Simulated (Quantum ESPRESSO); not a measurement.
Field gradients of N$_{2}$ from a PBE PAW density (pw.x of a modified build of Quantum ESPRESSO, JTH datasets) with the all-electron reconstruction of Petrilli and co-workers. The input of pw.x:

```
&CONTROL
  calculation = 'scf'
  prefix = 'x'
  pseudo_dir = './pseudo'
  outdir = './out'
  tprnfor = .true.
/
&SYSTEM
  ibrav = 0
  nat = 4
  ntyp = 1
  ecutwfc = 50
  ecutrho = 200
  occupations = 'fixed'
  nbnd = 14
/
&ELECTRONS
  conv_thr = 1e-11
/
ATOMIC_SPECIES
N 14.007 N.GGA_PBE-JTH.UPF
CELL_PARAMETERS angstrom
    4.146393831296     0.000000000000     0.000000000000
   -2.073196915648     3.590882391997     0.000000000000
    0.000000000000     0.000000000000     7.076060000000
ATOMIC_POSITIONS crystal
N      0.333333000000     0.666667000000     0.327890881700
N      0.666666333333     0.333333666667     0.672109118300
N      0.666666333333     0.333333666667     0.827890881700
N      0.333333000000     0.666667000000     0.172109118300
K_POINTS automatic
6 6 3 0 0 0
```
The cell was made here from a computed Materials Project entry: strained by +1 % along the unique axis and by -0.5 % across it, atoms relaxed (PBE without dispersion, pw.x of Quantum ESPRESSO, symmetry kept). The parent is N2 in P6₃/mmc; whether this form has been observed was not checked. Stability against distortions was not tested.

Vzz is the sum of three terms, each taken along its main axis: the smooth valence density, the ions (nucleus and frozen core) with the augmentation charges of all other spheres, and the all-electron minus smooth density in the atom's own sphere. The split hangs on the datasets.  Cores are frozen. Against all-electron runs on small test molecules, this scheme's |Vzz| missed by under 1 % on N.

| site | smooth valence density | ions and other spheres | own sphere | Vzz (a.u.) |
|---|---|---|---|---|
| N (atoms 1, 2, 3, 4) | -1.512 | 1.072 | … | … |

Task: Complete the blanks.

Result: 
- N (atoms 1, 2, 3, 4), own sphere: -0.768
- N (atoms 1, 2, 3, 4), Vzz (a.u.): -1.208
